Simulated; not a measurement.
**Li$_{3}$Sb, first-principles data**

Li3Sb:
```cif
data_Li6Sb2
_chemical_formula_sum 'Li6 Sb2'
_space_group_name_H-M_alt 'P63/mmc'
_space_group_IT_number 194
_space_group_name_Hall '-P 6c 2c'
_cell_length_a 4.65795
_cell_length_b 4.65795
_cell_length_c 8.29140
_cell_angle_alpha 90.000
_cell_angle_beta 90.000
_cell_angle_gamma 120.000
loop_
_atom_site_label
_atom_site_type_symbol
_atom_site_symmetry_multiplicity
_atom_site_Wyckoff_symbol
_atom_site_fract_x
_atom_site_fract_y
_atom_site_fract_z
_atom_site_occupancy
Li1 Li 4 f 0.66667 0.33333 0.08781 1
Li2 Li 2 b 0.00000 0.00000 0.25000 1
Sb1 Sb 2 c 0.33333 0.66667 0.25000 1
```

Space group P6_3/mmc (No. 194); conventional cell a = 4.6579 Å, b = 4.6579 Å, c = 8.2914 Å, α = 90.00°, β = 90.00°, γ = 120.00°.

Method: DFT-HSE06 with PAW potentials. Structure relaxed to zero pressure with the same functional. Other levels are named where they apply.

**Cell and energy**

```yaml
volume_per_atom: 19.47 Å³
density: 3.04 g/cm³
```

**Electronic structure**

```yaml
band_gap: 0.92 eV (indirect)
valence_band_maximum: at Γ
conduction_band_minimum: at K (2 equivalent valleys)
smallest_direct_gap_on_the_standard_path: 2.48 eV
```

**Mechanics**

```yaml
Bulk modulus (Birch–Murnaghan fit): 30.2 GPa
Pressure derivative B′: 3.7
```

**Charges**

```yaml
bader_charges: Li +0.85, Sb -2.55 e
```

The workflow started from a Materials Project entry (that database holds measured and hypothetical structures alike); the Crystallography Open Database files this formula in space group No. 194, but the cells were not matched. Whether it is the stable phase at ambient conditions was not checked. Symmetry was held in the HSE06 relaxation; its stability against distortions is not shown here. The hybrid was solved on a coarse mesh, the path and, where they were found, the r²SCAN edge points; its band edges are the extreme levels among these. Scalar-relativistic: spin–orbit coupling is off unless named, which matters more the heavier the elements.

Potentials: the later of the program's two PAW sets.
